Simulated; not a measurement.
Is this LiS4 stable against decomposition?

Method: DFT PBE, scalar-relativistic, plane waves, PAW. All cells share a 420 eV cutoff and Γ-centred k meshes spaced at most about 0.3 Å⁻¹ (about 0.25 or finer for metals, 2π included). No spin polarisation.

Energies over the elements count from the elements' standard structures at the same level, with no fitted energy shifts.

All energies are static (0 K, no zero-point motion). In LiS4 P4/mmm an odd number of electrons in the primitive cell allows no gap without spin; a larger cell or a magnetic state could open one. The reference form of S is held partly by dispersion forces, which this level lacks.

The competitors are the elements and 2 reference phases of this chemical system (from databases or known types: Li2S, LiS2), relaxed at the same level; other known phases may be missing.

The candidate was reached from: random cell.

```cif
data_structure
_symmetry_space_group_name_H-M 'P4/mmm'
_symmetry_Int_Tables_number 123
_cell_length_a 5.0078
_cell_length_b 5.0078
_cell_length_c 3.9030
_cell_angle_alpha 90.000
_cell_angle_beta 90.000
_cell_angle_gamma 90.000
_cell_volume 97.88
loop_
_atom_site_label
_atom_site_type_symbol
_atom_site_symmetry_multiplicity
_atom_site_Wyckoff_symbol
_atom_site_fract_x
_atom_site_fract_y
_atom_site_fract_z
_atom_site_occupancy
Li1 Li 1 a 0.00000 0.00000 0.00000 1
S1 S 4 k 0.27771 0.27771 0.50000 1
```

Q: Into what would it decompose?

A: Its formation energy is -0.115 eV/atom. The lowest competing mixture at this composition is this:

```csv
phase,space group,source,share of atoms,ΔE_f (eV/atom)
S,-,element,0.7000,-0.0011
Li2S,Fm-3m (No. 225),COD,0.3000,-1.358
```

The lowest database cell of S (-0.0011) lies slightly below the reference, hence the non-zero entry.

The mixture lies at -0.408 eV/atom, and the candidate lies 0.29 eV/atom above it. The candidate matches no cell in the subsets of the Crystallography Open Database and the Materials Project at hand. The margin is far too high for a likely synthesis. It holds S–S units of three or more atoms (shortest 2.23 Å).
